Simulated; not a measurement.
Computed scan of one atom of the cell: ZrSe2 (CdI2 type)

Relaxed ZrSe₂ (CdI2 type):

```
CELL_PARAMETERS angstrom
      3.78852     0.00000     0.00000
     -1.89426     3.28095     0.00000
      0.00000     0.00000     6.18210
ATOMIC_POSITIONS crystal
  Zr 0.00000 0.00000 0.00000
  Se 0.33333 0.66667 0.25371
  Se 0.66667 0.33333 0.74629
```

In this cell atom 3 (Se, nearest neighbour Zr at 2.692 Å; its periodic images, 3.8 Å or more away, move with it) is moved by s along Cartesian [110], unit vector (0.707, 0.707, 0.000); all other atoms and the cell stay fixed.

All values below come from r2SCAN+rVV10 (plane waves to 500 eV, PAW, scalar-relativistic). k mesh 8×8×5 (Γ-centred), Fermi-Dirac smearing 0.05 eV. The energy includes the smearing's −TS. Stress and pressure are positive under compression. F∥ is the force on the atom along that direction. F⊥ is the part of the force across the line. ZrSe2 is run without spin polarisation. ZrSe2 was relaxed with its symmetry unable to fall. ΔE is measured from the undisplaced structure.

| s (Å) | ΔE (meV/cell) | P (GPa) | |F⊥| (eV/Å) | F∥ (eV/Å) |
|---|---|---|---|---|
| -0.540 | 797 | 5.6 | 2.934 | 3.487 |
| -0.432 | 474 | 3.4 | 1.770 | 2.513 |
| -0.324 | 248 | 1.8 | 0.939 | 1.696 |
| -0.216 | 103 | 0.8 | 0.394 | 1.019 |
| -0.108 | 24 | 0.2 | 0.092 | 0.461 |
| 0.000 | 0 | 0.0 | 0.002 | 0.000 |
| 0.108 | 21 | 0.2 | 0.082 | -0.388 |
| 0.216 | 82 | 0.6 | 0.318 | -0.723 |
| 0.324 | 176 | 1.3 | 0.681 | -1.017 |
| 0.432 | 300 | 2.2 | 1.150 | -1.273 |
| 0.540 | 450 | 3.2 | 1.706 | -1.490 |

Summary:

- Energy at s = 0.540 Å = 450 meV/cell
- Force along the line at s = -0.540 Å = 3.49 eV/Å
- Symmetry of the curve = not even: the negative side lies higher at ±0.540 Å
- Shape of the curve = a single well with its minimum at or next to zero displacement
- Force constant k = d²E/ds² at s = 0 (finite differences) = 3.89 eV/Å²
- Harmonic estimate at the end of the scan = ½ks² = 567 meV/cell against the computed 450 meV/cell, so the well is softer than harmonic there

The 11 points together took about 16 core-minutes (a rough figure).

(A displaced cell: forces are minus the slopes of the energy, force constants its curvatures, and phonons follow from these.)
